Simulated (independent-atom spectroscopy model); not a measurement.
Peak areas are calculated for a homogeneous solid (computed cross sections, dipole angular factors, TPP-2M paths, tabulated binding energies of the elements, no chemical shifts). The TPP-2M gap parameter is set to 0, which shortens the paths if the solid is an insulator. Listed are full shells bound by more than 14 eV, with kinetic energy above 150 eV and area above 1 % of the strongest (a doublet is listed only if both partners pass the cuts on binding and kinetic energy, and then whole if its stronger partner passes 1 %); Auger lines and the 2s levels of N, O and F are left out, and shallow levels are bands in real solids. Conditions: photon energy 1486.7 eV, 54.7° between source and analyser; density 3.504 g/cm³.

Task: Which composition gives this spectrum?

```tsv
binding energy (eV)	relative intensity
32.6	20.6
58.7	11.9
72.6	26.7
117.8	36.9
453.8	100.0
460.2	51.4
560.9	59.2
```

In this model the signal per atom, relative to the largest, is 1.00 for the peak at 453.8, 0.185 for the peak at 117.8.

A. TiAl₃
B. Ti₃Al
C. Ti₂Al
D. TiAl₂

Result: D. Assignments: 32.6 Ti 3p, 58.7 Ti 3s, 72.6 Al 2p, 117.8 Al 2s, 453.8 Ti 2p3/2, 460.2 Ti 2p1/2, 560.9 Ti 2s. Intensity over signal per atom gives Ti 100.0/1.00 ≈ 100, Al 36.9/0.185 ≈ 200, in the ratio 1 : 2.
